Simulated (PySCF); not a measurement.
C4H4F2O2 (SMILES CC1=COC(F)(F)O1): values from several kinds of calculation

| quantity | value | level | conditions |
|---|---|---|---|
| dipole moment | 3.63 D | CAM-B3LYP/def2-TZVP, PySCF | [1] |
| dipole moment | 3.26 D | PBE/def2-TZVP, PySCF | [1] |
| highest occupied level | -8.17 eV | CAM-B3LYP/def2-TZVP, PySCF | [1] |
| highest occupied level | -5.51 eV | PBE/def2-TZVP, PySCF | [1] |
| orbital gap | 9.68 eV | CAM-B3LYP/def2-TZVP, PySCF | [1] |
| orbital gap | 4.96 eV | PBE/def2-TZVP, PySCF | [1] |

[1] gas phase, geometry PBE0-D3(BJ)/def2-SVP.

Each value carries the errors of the level beside it; levels differ from row to row.
